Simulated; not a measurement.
### Question
Each is relaxed and computed with plane-wave PAW PBEsol. Which is the only one with a gap?
(A) SiC, rock salt
(B) SiGe, R-3m (Si on 6c, Ge on 6c)
(C) SiRh, P2_1/c (Si on 4e, Rh on 4e)
(D) HfSi, CsCl type

### Answer
B, SiGe, R-3m (Si on 6c, Ge on 6c). SiGe: gap 0.33 eV (indirect); SiRh: metal; HfSi: metal; SiC: metal. Constructed cells (a structure type filled with these elements, in neither database checked): HfSi, CsCl type. Typed or built starts, not in the databases checked: SiGe, R-3m (Si on 6c, Ge on 6c). Not the usual ambient phase: SiC, rock salt. Standing as an ambient phase not checked: SiRh, P2_1/c (Si on 4e, Rh on 4e). Unstable at this level: HfSi, CsCl type. All cells were relaxed under the symmetry of their starts (and spin orders); stability against distortions was not tested throughout. Rows with no word on spin ran without spin polarisation. Spin–orbit coupling is left out wherever it is not named.

Potentials: the earlier of the program's two PAW sets. The files were generated under PBE; for other functionals the program regenerates the frozen cores, and for LDA and PBEsol the local potential too.
